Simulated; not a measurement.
SiO2 in space group Fd-3m (No. 227; Si on 8a, O on 16c), a = 7.430 Å, b = 7.430 Å, c = 7.430 Å, α = 90.00°, β = 90.00°, γ = 90.00°; the cell used has 6 atoms.

Relaxed with PBEsol. 

HSE06 on this cell (PAW) gives a gap of 7.13 eV. What does PBEsol give?

5.49 eV.

Cost on shared cores: the PBEsol run (SCF on a 7×7×7 mesh, then bands and DOS) very roughly 27 core-seconds, the HSE06 run (SCF on 4×4×4, then a few points) roughly 2.3 core-minutes; the tasks are unlike.

This is a known high-temperature phase of the composition, computed here at zero pressure and temperature. The PBEsol relaxation kept the symmetry of its start. At this level the phase is dynamically unstable (imaginary phonons).

Potentials: the later of the program's two PAW sets.

The program is a plane-wave DFT code.
